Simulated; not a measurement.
SnPt:
```yaml
crystal:
  lattice:
    - [5.65449, 0.00000, 0.00000]
    - [-2.82724, 4.89693, 0.00000]
    - [0.00000, 0.00000, 4.47359]
  atoms:
    - { symbol: Pt, position: [0.50000, 0.00000, 0.00000] }
    - { symbol: Pt, position: [0.50000, 0.50000, 0.00000] }
    - { symbol: Pt, position: [0.00000, 0.50000, 0.00000] }
    - { symbol: Sn, position: [0.00000, 0.00000, 0.00000] }
    - { symbol: Sn, position: [0.33333, 0.66667, 0.50000] }
    - { symbol: Sn, position: [0.66667, 0.33333, 0.50000] }
```

Relaxed with PBEsol. Special points in fractions of this cell's reciprocal vectors: Γ (0.000, 0.000, 0.000); M (0.500, 0.000, 0.000); K (0.333, 0.333, 0.000); A (0.000, 0.000, 0.500); L (0.500, 0.000, 0.500); H (0.333, 0.333, 0.500).

Q: List the band energies nearest the Fermi level at these points for the unnamed program at the PBEsol level (PAW).

A: In eV from the Fermi level; about four levels below and three above (degenerate sets whole), none deeper than 8.9 eV; points with the same levels are listed once.

```csv
k,below,above
Γ,-2.34 -2.34 -0.71 -0.50,1.02 1.02 1.84
M,-3.27 -2.63 -2.53 -2.36,0.03 0.07 0.42
K,-3.21 -3.21 -2.75 -1.97 -0.11,0.11 0.11 1.48 1.48
A,-1.94 -1.94 -0.74 -0.50 -0.04,0.11 2.95 2.95
L,-2.48 -1.86 -1.70 -0.25,0.67 2.81 3.90
H,-2.58 -2.58 -1.89 -1.78,0.63 1.63 2.65 2.65
```

Space group P6/mmm. The cell is a constructed one: a structure type filled with these elements; neither database checked (COD, Materials Project) lists it. COD files the formula under space group No. 194. Whether it is the stable phase at ambient conditions was not checked. The PBEsol relaxation kept the symmetry of its start; whether a distortion lowers the energy is not shown. The run is not spin-polarised. Scalar-relativistic: spin–orbit coupling is off unless named, which matters more the heavier the elements.

Potentials: the earlier of the program's two PAW sets. The files were generated under PBE; for other functionals the program regenerates the frozen cores, and for LDA and PBEsol the local potential too.
